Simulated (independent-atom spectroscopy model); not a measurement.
Ho₂Se₃O₉: electron backscattering and penetration

Material: Ho₂Se₃O₉, density 5.624 g/cm³ (from a DFT-relaxed cell). Monte Carlo simulation with 6000 electron tracks, free-atom Dirac elastic cross sections and the Joy-Luo stopping power; no straggling, secondaries or channelling.

Input settings:

```yaml
task: "sem"
elements: ["Ho", "Se", "O"]
counts: [2, 3, 9]
density: 5.624   # g/cm^3
beam_energy: [3, 7, 25]   # keV
tilt: 0   # deg
```

Beam tilt 0° from the normal.

```
beam (keV)  backscatter coefficient  mean exit energy / beam energy  depth holding 99 % of tracks (nm)  median deposition depth (nm)  radius holding 90 % of exits (nm)
         3                     0.32                            0.70                                 89                            27                                 42
         7                     0.34                            0.70                                310                            95                                160
        25                     0.36                            0.71                               2400                           730                               1300
```

Run: 1.1 s of CPU time on 1 thread of Intel(R) Xeon(R) Processor @ 2.60GHz (shared host), peak memory 0.87 GiB.
